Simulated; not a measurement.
**Fixed-spin-moment curve of ScIn (P4/mmm)**

The source of the geometry is a structure from the Materials Project; atoms and cell stay fixed.

Settings: r²SCAN, 10×10×8 k mesh, Fermi–Dirac smearing of 0.05 eV. PAW means the program on its default frozen-core files; LAPW is all-electron LAPW. Site moments are integrated in spheres about the atoms, whose radii differ between the methods.

Input of the first run:

```yaml
crystal:
  lattice:
    - [3.19494358, 0.0, 0.0]
    - [0.0, 3.19494358, 0.0]
    - [0.0, 0.0, 4.37973534]
  atoms:
    - { symbol: Sc, position: [0.0, 0.0, 0.0], spin: 1.0 }
    - { symbol: In, position: [0.5, 0.5, 0.5] }
magnetization:
  spin_polarized: true
kpoints:
  mp_grid: { grid: [10, 10, 8] }
scf:
  occupations: { method: fermi_dirac, width: 0.05 }
  lower_state_search: "off"
hamiltonian:
  xc: r2scan
  pseudopotentials: { kind: paw }
output:
  forces: true
  stress: true
  eigenvalues: true
  populations: true
  dos: { projected: true, de: 0.1, e_range: [-8, 5] }
  write_density: true
  write_potential: true
  elf: true
  volumetric_format: npy
```

Command: `dft run input.yaml --threads 1 --pin off --max-ram 3072MiB --backend cpu --events-out ev --progress --plain --runs-dir out`

The input for «total moment held at 0.53 μB» by PAW differs from it in these lines, output keys apart:

```diff
-    - { symbol: Sc, position: [0.0, 0.0, 0.0], spin: 1.0 }
+    - { symbol: Sc, position: [0.0, 0.0, 0.0], spin: 0.53 }
+  initial_magnetization: 0.53
+  spin_locking: { lock_magnetization: hard }
```

The input for «total moment held at 0.33 μB» by LAPW differs from it in these lines, output keys apart:

```diff
-    - { symbol: Sc, position: [0.0, 0.0, 0.0], spin: 1.0 }
+    - { symbol: Sc, position: [0.0, 0.0, 0.0], spin: 0.33 }
+  initial_magnetization: 0.33
+  spin_locking: { lock_magnetization: hard }
-  pseudopotentials: { kind: paw }
+  pseudopotentials: { kind: all_electron, lapw: { basis_error: 0.001 } }
```

The total moment M of the cell is held by giving each spin its own Fermi level. Half their difference over μB is the field that would hold M, so μB·B = dF/dM. Energies count from each method's free run. The held moment starts on the atoms that carry the free run's moments.

The free PAW run: Site moments (μB): Sc1 0.37, In2 -0.02. Cell moment 0.48 μB.

```json
{"M (μB/cell)": "0.00", "ΔF PAW (meV/cell)": "+51.7", "ΔF LAPW (meV/cell)": "+52.7", "B, PAW (T)": "–", "largest site moment, PAW (μB)": "0.00", "pressure, PAW (GPa)": "-0.4"}
{"M (μB/cell)": "0.12", "ΔF PAW (meV/cell)": "+43.6", "ΔF LAPW (meV/cell)": "+44.4", "B, PAW (T)": "-2172", "largest site moment, PAW (μB)": "0.12", "pressure, PAW (GPa)": "-0.3"}
{"M (μB/cell)": "0.24", "ΔF PAW (meV/cell)": "+25.0", "ΔF LAPW (meV/cell)": "+25.4", "B, PAW (T)": "-2900", "largest site moment, PAW (μB)": "0.21", "pressure, PAW (GPa)": "-0.3"}
{"M (μB/cell)": "0.33", "ΔF PAW (meV/cell)": "+11.0", "ΔF LAPW (meV/cell)": "+11.2", "B, PAW (T)": "?", "largest site moment, PAW (μB)": "0.28", "pressure, PAW (GPa)": "-0.3"}
{"M (μB/cell)": "0.41", "ΔF PAW (meV/cell)": "+2.7", "ΔF LAPW (meV/cell)": "–", "B, PAW (T)": "-1266", "largest site moment, PAW (μB)": "0.33", "pressure, PAW (GPa)": "-0.3"}
{"M (μB/cell)": "0.53", "ΔF PAW (meV/cell)": "+1.7", "ΔF LAPW (meV/cell)": "+1.6", "B, PAW (T)": "+1209", "largest site moment, PAW (μB)": "0.40", "pressure, PAW (GPa)": "-0.3"}
{"M (μB/cell)": "0.57", "ΔF PAW (meV/cell)": "+6.2", "ΔF LAPW (meV/cell)": "–", "B, PAW (T)": "?", "largest site moment, PAW (μB)": "0.43", "pressure, PAW (GPa)": "-0.2"}
{"M (μB/cell)": "0.65", "ΔF PAW (meV/cell)": "+21.6", "ΔF LAPW (meV/cell)": "–", "B, PAW (T)": "+3731", "largest site moment, PAW (μB)": "0.47", "pressure, PAW (GPa)": "-0.1"}
```

Task: What belongs in the row "0.33", column "B, PAW (T)"?

Result: -2297.

Task: Give the missing entry: row "0.57", column "B, PAW (T)".

Result: +2711.

Against an unpolarised PAW run, spin polarisation gains 25.9 meV per atom; the pressure goes from -0.4 to -0.3 GPa.

Task: Check μB·B = dF/dM between M = 0.24 and 0.33 μB with the PAW numbers.

Result: ΔF/ΔM = -14.1 meV / 0.09 = -156.1 meV per μB, which is -2697 T with μB = 0.05788 meV/T. The mean of the two holding fields is -2598 T. The slope equals the mean of B over the step, so the two agree where B(M) is nearly straight between its ends, and here they lie within a tenth of each other.

Separate runs put a uniform field on the spins (g = 2):

```csv
field (T),M PAW (μB/cell),M LAPW (μB/cell)
300,0.492,0.494
600,0.506,0.507
```

The rows needn't lie on one branch: at M = 0 the run is unmagnetised, so slopes across such rows needn't follow B.

The PAW files were made with PBE; the program remakes their cores once for the run's functional and then keeps them frozen. The runs typed with the search for lower states off end where their start leads. r²SCAN is known to give itinerant transition metals moments and polarisation energies that are too large. The magnetic state is the one that this cell and start allow. It needn't be the compound's measured order, which may need a larger cell or be absent.

Run times: 20 timed runs behind this (inputs of 2 atoms) needed 14 s to 1.8 min of wall time each (median 53 s), on one thread of Arm Neoverse V1. The hosts were shared with other jobs. The program was a development build.
